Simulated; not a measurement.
AlN (rock salt, Fm-3m) under volume change, the unnamed program at the PBE level (PAW), scaled uniformly.

```
V (Å³/atom)  E − E(relaxed) (meV/atom)  P (GPa)  gap on the k-mesh (eV)
-----------  -------------------------  -------  ----------------------
7.672                             62.7    28.63                    5.15
7.925                             26.4    17.62                    5.04
8.178                              6.3     8.15                    4.73
8.431                              0.0     0.00                    4.44
8.684                              5.7    -7.02                    4.16
8.937                             21.6   -13.05                    3.90
9.190                             46.5   -18.23                    3.65
```

Task: What does a third-order Birch–Murnaghan fit give for V₀, B₀ and B′?

Result: V₀ = 8.43 Å³/atom, B₀ = 251 GPa, B′ = 4.0.

Task: What mean response of the gap to pressure follows from a straight-line fit of the gap against ln V over all seven volumes, with B₀ from the fit above?

Result: dE_g/d ln V ≈ -8.8 eV, so dE_g/dP = −(dE_g/d ln V)/B₀ ≈ 35 meV/GPa (for the gap sampled on this mesh). This is a mean over the whole range: the gap rises more slowly at the two smallest volumes, so the response close to equilibrium is somewhat stronger.

This is a known high-pressure phase of the composition, computed here at zero pressure and temperature. The PBE relaxation kept the symmetry of its start; its stability against distortions is not shown here.

Potentials: the later of the program's two PAW sets.
